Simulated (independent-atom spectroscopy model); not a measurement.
**CsCoF₃: photoelectron survey**

Material: CsCoF₃, density 4.95 g/cm³ (from a cell in the Crystallography Open Database). Simulated without chemical shifts from Dirac-Slater cross sections, dipole angular factors and TPP-2M paths; analyser transmission is flat. The TPP-2M gap parameter is set to 0, which shortens the paths if the solid is an insulator. Listed are full shells bound by more than 14 eV, with kinetic energy above 150 eV and area above 1 % of the strongest (a doublet is listed only if both partners pass the cuts on binding and kinetic energy, and then whole if its stronger partner passes 1 %); Auger lines and the 2s levels of N, O and F are left out, and shallow levels are bands in real solids.

Conditions: photon energy 1486.7 eV, 60° between source and analyser.

| binding energy (eV) | assignment | relative intensity |
| --- | --- | --- |
| 22.7 | Cs 5s | 1.4 |
| 58.9 | Co 3p3/2 | 8.8 |
| 59.9 | Co 3p1/2 | 4.6 |
| 77.5 | Cs 4d5/2 | 21.3 |
| 79.8 | Cs 4d3/2 | 14.8 |
| 101.0 | Co 3s | 5.8 |
| 161.3 | Cs 4p3/2 | 17.1 |
| 172.4 | Cs 4p1/2 | 8.4 |
| 232.3 | Cs 4s | 7.0 |
| 685.4 | F 1s | 61.7 |
| 726.6 | Cs 3d5/2 | 100.0 |
| 740.5 | Cs 3d3/2 | 68.2 |
| 778.1 | Co 2p3/2 | 50.4 |
| 793.2 | Co 2p1/2 | 25.7 |
| 925.1 | Co 2s | 17.6 |
| 1003.0 | Cs 3p3/2 | 36.6 |
| 1071.0 | Cs 3p1/2 | 15.3 |
| 1211.0 | Cs 3s | 8.6 |

Q: How do the shares of the listed intensity compare with the atomic fractions?

A: Cs: 63.1 % of the intensity, 20.0 % of the atoms; Co: 23.9 % of the intensity, 20.0 % of the atoms; F: 13.0 % of the intensity, 60.0 % of the atoms. Subshell cross sections and mean free paths differ from peak to peak.
